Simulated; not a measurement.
A starting guess for Rb:

```yaml
crystal:
  lattice:
    - [-2.79500, 2.79500, 2.79500]
    - [2.79500, -2.79500, 2.79500]
    - [2.79500, 2.79500, -2.79500]
  atoms:
    - { symbol: Rb, position: [0.00000, 0.00000, 0.00000] }
```

### Question
What pressure does plane-wave PAW r²SCAN find here?

### Answer
0.3 GPa.

### Question
Cell and atoms are relaxed under the start's symmetry. What changes?

### Answer
The volume grows by 8.0 % and the energy changes by -6 meV/atom; space group Im-3m. Structure at the end of this first relaxation, on a coarse k-mesh:
```yaml
crystal:
  lattice:
    - [-2.86775, 2.86775, 2.86775]
    - [2.86775, -2.86775, 2.86775]
    - [2.86775, 2.86775, -2.86775]
  atoms:
    - { symbol: Rb, position: [0.00000, 0.00000, 0.00000] }
```

The r²SCAN relaxation kept the symmetry of its start.

Potentials: the earlier of the program's two PAW sets. The files were generated under PBE; for other functionals the program regenerates the frozen cores, and for LDA and PBEsol the local potential too.
